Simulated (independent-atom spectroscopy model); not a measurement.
Simulated ion backscattering from a thin film (Rutherford cross sections with L'Ecuyer screening, mean atomic weights, no energy loss or resonances); ideal resolution, and atoms about as light as the ion give no peak. Conditions: 2.3 MeV ⁴He ions, scattering angle 150°.

Problem. Which composition gives this spectrum?

| energy (keV) | relative intensity |
| --- | --- |
| 1440 | 16.9 |
| 1884 | 18.3 |
| 2085 | 100.0 |

In this model the signal per atom, relative to the largest, is 0.0634 for the peak at 1440, 0.275 for the peak at 1884, 1.00 for the peak at 2085.

A. Eu₂AsS₈
B. Eu₃As₂S₈
C. Eu₂As₂S₇
D. Eu₂As₂S₃

Solution. B. Assignments: 1440 S, 1884 As, 2085 Eu. Intensity over signal per atom gives S 16.9/0.0634 ≈ 270, As 18.3/0.275 ≈ 67, Eu 100.0/1.00 ≈ 100, in the ratio 8 : 2 : 3.
